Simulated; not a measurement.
YZn5: input and output

input.yaml

```yaml
crystal:
  lattice:
    - [2.570857, 4.452853, 0.0]
    - [-2.570857, 4.452853, 0.0]
    - [0.0, 0.0, 4.345417]
  atoms:
    - { symbol: Zn, position: [0.5, 0.5, 0.5] }
    - { symbol: Zn, position: [0.5, 0.0, 0.5] }
    - { symbol: Zn, position: [0.0, 0.5, 0.5] }
    - { symbol: Zn, position: [0.3333, 0.3334, 0.0] }
    - { symbol: Zn, position: [0.6666, 0.6667, 0.0] }
    - { symbol: "Y", position: [0.0, 0.0, 0.0] }
  symmetry: { tolerance: 0.0003 }
kpoints:
  mp_grid: { grid: [8, 8, 8], shift: [0, 0, 0] }
  band_path:
    path:
      - [0.0, 0.0, 0.0]
      - [0.49999997, -1.1e-07, 0.0]
      - [0.66666656, 0.33333317, 0.0]
      - [0.0, 0.0, 0.0]
      - [0.0, 0.0, 0.5]
      - [0.49999997, -1.1e-07, 0.5]
      - [0.66666656, 0.33333317, 0.5]
      - [0.0, 0.0, 0.5]
      - [0.49999997, -1.1e-07, 0.5]
      - [0.49999997, -1.1e-07, 0.0]
      - [0.66666656, 0.33333317, 0.5]
    npoints: 6
magnetization:
  spin_polarized: false
scf:
  occupations: { method: fermi_dirac }
  lower_state_search: "off"
  max_iter: 200
hamiltonian:
  pseudopotentials: { kind: paw }
  xc: pbe
basis:
  ecutwfc: 420
  fft_grid_basis: typed
output:
  forces: true
  stress: true
  eigenvalues: true
  bader: true
  populations: true
  elf: true
  write_potential: true
  volumetric_format: npy
  dos:
    e_range: [-12, 8]
    de: 0.05
    projected: { site_lists: { "Y": ["Y"], Zn: [Zn] } }
checkpoint:
  read: saved_state
```

The run starts from an earlier solution of this cell. 

Parts of the output:

```
Warning: the atoms were moved onto the symmetric positions of the space group found under crystal.symmetry.tolerance 3.0e-4 (fractional; no operation is sought that the atoms, as they stand in a round, miss by more than twice it, and no atom is moved by as much as it), and the run uses the moved positions.
Pseudopotentials: kind: paw
Pseudopotential: Zn, paw, valence charge 12, recommended cutoff 420 eV (normal), Zn.paw
Pseudopotential: Y, paw, valence charge 11, recommended cutoff 420 eV (normal), Y.paw
Functional definition: PBE
  exchange = pbe_x(kappa = kappa, mu = beta*pi^2/3)
  correlation = pbe_c(beta = beta)
Crystal: 6 atoms, lattice volume = 99.490 Å³
Basis set: ecut = 420 eV, 1941 PW (Γ), exchange–correlation on 72×72×60 points (8 copies of the dense FFT grid, shifted against one another)
Bands: 43, of which v1, the nominal top of the filled ones, is band 36 counted from 1 (35 counted from 0)
Symmetry: 24 space group operations
Space group: P6/mmm (ITA 191), of the structure as read, at distance tolerance 1.4e-3 Å
k-points: 50 of 512
Initial density: read from a saved state, or passed on in memory by an earlier SCF of this step, an earlier step, the calling program or the single point that the run made first
Functional: x = pbe(κ = 0.804, μ = 0.2195), c = pbe(β = 0.0667)
SCF iter   1: F=—  Δρ=1.45e-3  dr2=5.64e-3
SCF iter   2: F=—  Δρ=1.01e-3  dr2=2.78e-3
SCF iter   3: F=—  Δρ=7.86e-4  dr2=6.52e-4
SCF iter   4: F=—  Δρ=1.51e-4  dr2=1.48e-5
SCF iter   5: F=—  Δρ=5.02e-5  dr2=2.70e-6
SCF iter   6: F=—  Δρ=3.20e-5  dr2=6.51e-7
SCF iter   7: F=—  Δρ=1.38e-5  dr2=2.09e-7
SCF iter   8: F=-20445.5065 eV  Δρ=6.62e-6  dr2=5.45e-8
Free energy (F): -20445.5065 eV
Harris-Foulkes:  -20445.5065 eV  (|F-HF|=3.79e-8)
Internal energy: -20445.4430 eV  (E = F + TS)
E sigma→0 (E₀):  -20445.4747 eV
Entropy (-TS):   -0.0635 eV (-10.578 meV/atom)
Fermi energy:    11.6458 eV
--- Per-component energies (eV) ---
  E_band       = 181.1458
  E_kinetic    = 964.3608
  E_local      = -8709.6870  (includes V_loc(G=0)·N_el)
  E_nonlocal   = 3094.4327
  E_hartree    = 3649.2776
  E_xc         = -866.4495
  E_vxc        = -468.2631  (∫ρ·V_xc dr)
  E_paw        = -11941.4653  (= ΣΔE_a)
  E_vpaw       = -1998.2649  (= ΣTr[D̂ρ^β])
  E_aug_tail   = -0.0018  (compensation charges beyond the density's cutoff)
  E_ewald      = -6635.9105
  E_smearing   = -0.0635  (= −TS)
--- Stress (GPa, compression-positive) ---
        5.3234       0.0000       0.0000
        0.0000       5.3234       0.0000
        0.0000       0.0000      -1.9618
  P = ⅓ Tr σ = 2.8950 GPa (28.950 kbar)
--- Löwdin populations: 6 sites ---
  site symbol       q [e]
     0     Zn     11.2646
     1     Zn     11.2646
     2     Zn     11.2646
     3     Zn     11.2117
     4     Zn     11.2117
     5      Y     12.1105
  spilling = 0.0376 (of n_electrons = 71.0000)
```

Origin: a database entry at a rescaled volume.

The run behind this (6 atoms in its input) took 72 s of wall time on one thread (processor not recorded). The program was a development build.
